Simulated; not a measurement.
BeSnN2 in space group R-3m (No. 166; Sn on 3b, Be on 3a, N on 6c) at seven volumes, DFT-PBE with PAW potentials, shape and atoms relaxed at each. One row is withheld.

```csv
V (Å³/atom),P (GPa),gap on the k-mesh (eV)
11.529,16.26,1.85
11.909,9.94,1.63
12.289,4.57,1.43
12.669,0.00,1.23
13.049,?,?
13.429,-7.15,0.86
13.809,-9.92,0.68
```

### Question
Fit the shown pressures and predict the withheld one.

### Answer
P = (3/2)B₀(x^(7/2) − x^(5/2))[1 + (3/4)(B′ − 4)(x − 1)] with x = (V₀/V)^(2/3). Least squares on the six rows gives V₀ = 12.670 Å³/atom, B₀ = 140 GPa, B′ = 4.45. At V = 13.049, x = 0.9805 and P = -3.86 GPa. The run itself gave -3.87 GPa.

### Question
Do the same for the gap.

### Answer
A parabola in y = ln(V/V₀) gives E_g = 1.23 + (-6.5)y + (1)y² eV; at y = 0.0295 that is 1.04 eV. The run gave 1.04 eV.

The start of the workflow was typed in or built on a structure type; neither database checked (COD, Materials Project) lists it. Its standing as an ambient phase is unchecked. Symmetry was held in the PBE relaxation; its stability against distortions is not shown here. Scalar-relativistic: spin–orbit coupling is off unless named, which matters more the heavier the elements.

Potentials: the earlier of the program's two PAW sets.
